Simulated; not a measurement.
# WP in the rocksalt structure

Computed with an electronic-structure code (plane waves, PAW, 420 eV cutoff): PBE, scalar-relativistic, no spin polarisation, Γ-centred 12×12×12 mesh, 0.05 eV Gaussian smearing; PAW files: the program's generated set soft_2.

```yaml
crystal:
  lattice:
    - [0.00000, 2.48286, 2.48286]
    - [2.48286, 0.00000, 2.48286]
    - [2.48286, 2.48286, 0.00000]
  atoms:
    - { symbol: W, position: [0.50000, 0.50000, 0.50000] }
    - { symbol: P, position: [0.00000, 0.00000, 0.00000] }
```

This is a trial structure; measured cells of the compound in the Crystallography Open Database are in space group Pnma.

The cell has space group Fm-3m (read at 0.01 Å). In it the stress is 0.02, 0.02, 0.02, 0.00, 0.00, 0.00 GPa and the largest force component 0.000 eV/Å. Each change below starts from this cell, without further relaxation. Stress is in GPa, positive in compression, in the order xx, yy, zz, yz, xz, xy; energies are counted from the cell above and are free energies with the smearing's entropy, which match forces and stress in a metal.

**Question.** What happens when atom 2 (P) is moved by 0.05 Å along y?

**Answer.** The energy changes by 3.4 meV per cell, and the force on it along the shift is -0.167 eV/Å (−F/u = 3.34 eV/Å²). Stress: -0.10, 1.01, -0.10, 0.00, 0.00, 0.00.
```
atom  Fx (eV/Å)      Fy     Fz
  W1      0.000   0.167  0.000
  P2      0.000  -0.167  0.000
```
In a harmonic crystal the energy would rise by −½F·u = ½ × 3.34 × 0.05² eV = 4.2 meV, close to the run's value; the rest is anharmonic or numerical.

**Question.** What happens when atom 1 (W) is moved by 0.12 Å along y?

**Answer.** The energy changes by 28.2 meV per cell, and the force on it along the shift is -0.558 eV/Å (−F/u = 4.65 eV/Å²). Stress: -0.67, 5.67, -0.67, 0.00, 0.00, 0.00.
```tsv
atom	Fx (eV/Å)	Fy	Fz
W1	0.000	-0.558	0.000
P2	0.000	0.558	0.000
```
In a harmonic crystal the energy would rise by −½F·u = ½ × 4.65 × 0.12² eV = 33.5 meV, close to the run's value; the rest is anharmonic or numerical.

**Question.** What stress follows from an engineering strain of 3 % in xy, atoms carried along?

**Answer.** 0.03, 0.03, -0.10, 0.00, 0.00, 1.20 GPa; the energy changes by -4.7 meV per cell.

**Question.** What stress follows from an engineering strain of -2 % in zz, atoms carried along?

**Answer.** 2.09, 2.09, 9.62, 0.00, 0.00, 0.00 GPa; the energy changes by 17.7 meV per cell.
The change of the stress over the strain gives a clamped-atom stiffness of about 480 GPa for this component, a secant value that lies under the elastic constant in tension and over it in compression, by several per cent for each per cent of strain.
In a harmonic crystal the energy would rise by V(½Cε² − σ₀ε), with σ₀ the stress of the unstrained cell, = 18.4 meV, close to the run's value; the rest has the sign of the anharmonic part, which a secant stiffness overstates.

**Question.** All atoms and the cell are disturbed at random:
```xyz
2
Lattice="-0.0394 2.4483 2.4529 2.4649 -0.0401 2.4536 2.4740 2.4581 -0.0492" Properties=species:S:1:pos:R:3 pbc="T T T"
W     2.4973    2.4483    2.4029
P    -0.0475   -0.0152    0.0258
```
Give the energy change, the stress and the forces.

**Answer.** 18.0 meV per cell; stress 2.66, 1.52, 1.71, -0.75, -0.49, -0.83 GPa.
| atom | Fx (eV/Å) | Fy | Fz |
| --- | --- | --- | --- |
| W1 | -0.385 | -0.127 | 0.240 |
| P2 | 0.385 | 0.127 | -0.240 |

**Question.** All atoms and the cell are disturbed at random:
```xyz
2
Lattice="0.0107 2.4746 2.4774 2.5371 -0.0122 2.5004 2.4866 2.4470 0.0383" Properties=species:S:1:pos:R:3 pbc="T T T"
W     2.3708    2.5705    2.3884
P     0.1465   -0.1158    0.1196
```
Give the energy change, the stress and the forces.

**Answer.** 530.8 meV per cell; stress 22.71, 15.87, 17.15, 6.89, -6.10, 6.59 GPa.
```tsv
atom	Fx (eV/Å)	Fy	Fz
W1	1.712	-1.508	1.600
P2	-1.712	1.508	-1.600
```

Spin–orbit coupling, which matters for such heavy elements, is left out. The cell is a metal with an odd number of electrons, and spin polarisation wasn't tried. A displaced or strained copy of the relaxed cell lay 2.5 meV/atom lower, so the structure isn't a true minimum at this level, unless the mesh, which matters in a metal, makes it so.

Timing: 7 timed runs behind this (PBE single point; inputs of 2 atoms) needed 1.7 to 15 s of wall time each (median 4 s), on 2 threads of Arm Neoverse V2. Launch command: `dft run input.yaml --threads 2 --pin off --max-ram 2662MiB --backend cpu --events-out ev --progress --plain --runs-dir out`. The hosts were shared, and the program was a development build.
